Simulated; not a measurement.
## How far is this V3Ga from the hull?

Method: DFT PBE, scalar-relativistic, plane waves, PAW. Settings: cutoff 420 eV, Γ-centred meshes spaced at most about 0.3 Å⁻¹, and about 0.25 Å⁻¹ or finer for metals (2π included), Gaussian smearing. No spin polarisation.

Formation energies are uncorrected and refer to the elements' standard structures at the same level.

All energies are static (0 K, no zero-point motion).

The competitors are the elements and 6 reference phases of this chemical system (from databases or known types: V2Ga5, V3Ga, V5Ga3, V6Ga5, V8Ga41, VGa), relaxed at the same level; other known phases may be missing.

The candidate was reached from: random cell.

```cif
data_structure
_symmetry_space_group_name_H-M 'Fm-3m'
_symmetry_Int_Tables_number 225
_cell_length_a 6.0317
_cell_length_b 6.0317
_cell_length_c 6.0317
_cell_angle_alpha 90.000
_cell_angle_beta 90.000
_cell_angle_gamma 90.000
_cell_volume 219.44
loop_
_atom_site_label
_atom_site_type_symbol
_atom_site_symmetry_multiplicity
_atom_site_Wyckoff_symbol
_atom_site_fract_x
_atom_site_fract_y
_atom_site_fract_z
_atom_site_occupancy
V1 V 8 c 0.25000 0.25000 0.75000 1
V2 V 4 b 0.50000 0.00000 0.00000 1
Ga1 Ga 4 a 0.00000 0.00000 0.00000 1
```

Question: Is it stable, and against what?

Answer: Not the lowest form: another structure of the same formula lies lower. Its formation energy is -0.103 eV/atom. The lowest competing phase at this composition is this:

```
phase      space group             source  share of atoms  ΔE_f (eV/atom)
 V3Ga  Pm-3n (No. 223)  Materials Project          1.0000          -0.174
```

The candidate lies 71 meV/atom above this phase. The candidate matches no cell in the subsets of the Crystallography Open Database and the Materials Project at hand. It is metastable at best. Whether it is a true minimum wasn't tested by phonons. It has the BiF3 (D0_3) type.
